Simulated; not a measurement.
**Data sheet: WN (DFT)**

WN:
```yaml
crystal:
  lattice:
    - [0.00000, 2.16618, 2.16618]
    - [2.16618, 0.00000, 2.16618]
    - [2.16618, 2.16618, 0.00000]
  atoms:
    - { symbol: N, position: [0.00000, 0.00000, 0.00000] }
    - { symbol: W, position: [0.50000, 0.50000, 0.50000] }
```

Space group Fm-3m (No. 225), rock salt; conventional cell a = 4.3324 Å, b = 4.3324 Å, c = 4.3324 Å, α = 90.00°, β = 90.00°, γ = 90.00°.

Method: the unnamed program at the r²SCAN level (PAW). The cell and atoms are relaxed at this level. Other levels are named where they apply.

Cell and energy:

| Item | Value |
|---|---|
| Volume per atom | 10.16 Å³ |
| Density | 16.16 g/cm³ |
| Formation energy from the elements (no fitted shifts) | 0.31 eV/atom |

Electronic structure:

| Item | Result |
|---|---|
| Electronic character | metallic (no gap) |
| Density of states at the Fermi level | 0.67 states/eV per atom (mean over ±0.08 eV) |

Mechanics:

| Item | Result |
|---|---|
| Bulk modulus (Birch–Murnaghan fit) | 375 GPa |
| Pressure derivative B′ | 4.5 |
| Elastic constants (relaxed ions, GPa) | C11 = 629, C12 = 249, C44 = -95.4 |
| Mechanical stability | unstable (C has a negative eigenvalue) |

The cell is a constructed one: a structure type filled with these elements; the Crystallography Open Database files this formula in space group No. 225, but the cells were not matched. With its negative C44 it is not a stable phase at this level: a shear lowers its energy. The cell was relaxed with r²SCAN under the symmetry of its start. The run is not spin-polarised. Its formation energy is positive at this level, so it is also unstable against the elements. With an odd number of electrons in the cell and no spin polarisation, the count alone makes it a metal. As this level gives no gap, shear constants depend on the k-mesh and smearing (Fermi–Dirac, 0.1 eV here). On the denser mesh and wider smearing of the elastic run this cell carries a stress of 0.3 GPa. The references are the lowest solids computed at this level, not always the standard phases (solids in place of the gases). Spin–orbit coupling is left out wherever it is not named.

Potentials: the later of the program's two PAW sets.
